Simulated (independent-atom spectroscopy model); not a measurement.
**Ion backscattering of SmB₂Ru₃**

Material: SmB₂Ru₃, density 9.92 g/cm³ (from a cell in the Crystallography Open Database). Calculated for a thin film: kinematic factor at the mean atomic weight, Rutherford cross section in the laboratory frame with L'Ecuyer screening, area = atoms × cross section. Energy loss, isotope splitting and nuclear resonances are left out, resolution is ideal, and atoms about as light as the ion give no peak.

Conditions: 2 MeV ⁴He ions, scattering angle 160°.

```tsv
energy (keV)	assignment	relative intensity	kinematic factor	cross section (b/sr)
442	B	0.66	0.2209	0.0261
1715	Ru	100.0	0.8575	2.64
1804	Sm	66.0	0.9019	5.22
```

Question: How do the shares of the listed intensity compare with the atomic fractions?

Answer: Ru: 60.0 % of the intensity, 50.0 % of the atoms; Sm: 39.6 % of the intensity, 16.7 % of the atoms; B: 0.4 % of the intensity, 33.3 % of the atoms. The Rutherford cross section grows roughly as Z².
